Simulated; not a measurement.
Data:

Ba2InOsO6:
```xyz
20
Lattice="5.8240 0.0000 0.0000 0.0000 5.8240 0.0000 0.0000 0.0000 8.2311" Properties=species:S:1:pos:R:3 pbc="T T T"
Ba     0.0000     2.9120     2.0578
Ba     0.0000     2.9120     6.1733
In     0.0000     0.0000     4.1155
Os     0.0000     0.0000     0.0000
O      4.3050     4.3050     4.1155
O      1.5190     1.5190     4.1155
O      1.5190     4.3050     4.1155
O      4.3050     1.5190     4.1155
O      0.0000     0.0000     1.9698
O      0.0000     0.0000     6.2613
Ba     2.9120     0.0000     6.1733
Ba     2.9120     0.0000     2.0578
In     2.9120     2.9120     0.0000
Os     2.9120     2.9120     4.1155
O      1.3930     1.3930     0.0000
O      4.4310     4.4310     0.0000
O      4.4310     1.3930     0.0000
O      1.3930     4.4310     0.0000
O      2.9120     2.9120     6.0853
O      2.9120     2.9120     2.1458
```
The run is spin-polarised.

This is the r²SCAN-relaxed structure.

Question: All from plane-wave PAW r²SCAN, unless another level is named. Give the Bader charges.

Answer: Ba +1.59, In +2.03, Os +2.33, O -1.26 e.

Parent space group Fm-3m; the relaxed cell is very slightly tetragonal (I4/mmm). The workflow started from a Materials Project entry (that database holds measured and hypothetical structures alike); the Crystallography Open Database copy checked does not list it. Its standing as an ambient phase is unchecked. Symmetry was held in the r²SCAN relaxation, as lowered by the spin order; its stability against distortions is not shown here. Spin order of the final state: antiferromagnetic, chosen from 3 collinear starts compared on coarse meshes (ties went to the first, and starts can fall back to one state), not a proven ground state. Other orbital occupations within this spin state were not tried. No Hubbard U is applied. Spin–orbit coupling is left out wherever it is not named.

Potentials: the later of the program's two PAW sets.
